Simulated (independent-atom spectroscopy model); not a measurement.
**Ta₁₀Al₆B: ion backscattering**

Material: Ta₁₀Al₆B, density 11.678 g/cm³ (from a DFT-relaxed cell). Calculated for a thin film: kinematic factor at the mean atomic weight, Rutherford cross section in the laboratory frame with L'Ecuyer screening, area = atoms × cross section. Energy loss, isotope splitting and nuclear resonances are left out, resolution is ideal, and atoms about as light as the ion give no peak.

Conditions: 2.3 MeV ⁴He ions, scattering angle 160°.

```
energy (keV)  assignment  relative intensity  kinematic factor  cross section (b/sr)
         508           B               0.036            0.2209                0.0197
        1288          Al                 1.8            0.5600                 0.169
        2111          Ta               100.0            0.9178                  5.47
```
